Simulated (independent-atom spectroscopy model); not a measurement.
Calculated thin-foil intensities (RBEB ionisation, xraylib yields and rates) for an ideal detector. Only a fixed set of main lines is modelled (Kα, Kβ; from Sc Lℓ, Lη, Lα, Lβ1-4,6,15, Lγ1-3; from Gd Mα and Mβ, which are rough), and Siegbahn partners within 80 eV are merged at their weighted mean. Lines under 0.5 % are left out. Conditions: 200 keV beam, spectrum up to 10 keV.

Task: Which composition gives this spectrum?

```
energy (keV)  relative intensity
       2.010                32.1
       2.136                 1.4
       2.307               100.0
       2.464                 6.2
       2.996                32.8
       3.147                19.2
```

In this model the signal per atom, relative to the largest, is 0.490 for the peak at 2.010, 0.509 for the peak at 2.307, 1.00 for the peak at 2.996.

A. Th₂P₃S₅
B. Th₂P₂S₅
C. ThPS
D. ThP₂S₆

Result: D. Assignments: 2.010 P Kα1,2, 2.136 P Kβ1,3, 2.307 S Kα1,2, 2.464 S Kβ1,3, 2.996 Th Mα1,2, 3.147 Th Mβ. Intensity over signal per atom gives P 32.1/0.490 ≈ 66, S 100.0/0.509 ≈ 200, Th 32.8/1.00 ≈ 33, in the ratio 2 : 6 : 1.
